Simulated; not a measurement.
Ba (bcc (W type)), relaxed with PBE (plane waves, PAW): a = 5.0204 Å, b = 5.0204 Å, c = 5.0204 Å, α = 90.00°, β = 90.00°, γ = 90.00°.

| Property | Result |
|---|---|
| B₀ by P(V) fit (GPa) | 8.5 |

Problem. The same phase is relaxed and computed with PBEsol in the same code. What are the cell and these values now?

Solution. a = 4.876 Å, b = 4.876 Å, c = 4.876 Å, α = 90.00°, β = 90.00°, γ = 90.00°.

* **B₀ by P(V) fit (GPa)**: 9.0

All cells were relaxed under the symmetry of their starts (and spin orders); stability against distortions was not tested throughout. Scalar-relativistic: spin–orbit coupling is off unless named, which matters more the heavier the elements.

Potentials: the earlier of the program's two PAW sets. The files were generated under PBE; for other functionals the program regenerates the frozen cores, and for LDA and PBEsol the local potential too.

The program is a plane-wave DFT code.
